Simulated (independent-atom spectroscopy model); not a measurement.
## La₃PbC: electron backscattering and penetration

Material: La₃PbC, density 7.344 g/cm³ (from a DFT-relaxed cell). Simulated by single-scattering Monte Carlo in a thick homogeneous target (6000 tracks per energy, so values carry statistical noise): Dirac partial-wave elastic cross sections of free atoms and continuous slowing down by the Joy-Luo formula, without straggling or secondary electrons. Tracks are followed down to 3 % of the beam energy or 100 eV, whichever is larger.

Input settings:

```yaml
task: "sem"
elements: ["La", "Pb", "C"]
counts: [3, 1, 1]
density: 7.344   # g/cm^3
beam_energy: [5, 7, 25]   # keV
tilt: 30   # deg
```

Beam tilt 30° from the normal.

```tsv
beam (keV)	backscatter coefficient	mean exit energy / beam energy	depth holding 99 % of tracks (nm)	median deposition depth (nm)	radius holding 90 % of exits (nm)
5	0.46	0.75	160	43	83
7	0.47	0.75	260	72	130
25	0.48	0.78	1900	530	1000
```

Run: 1.2 s of CPU time on 1 thread of Intel(R) Xeon(R) Processor @ 2.60GHz (shared host), peak memory 0.87 GiB.
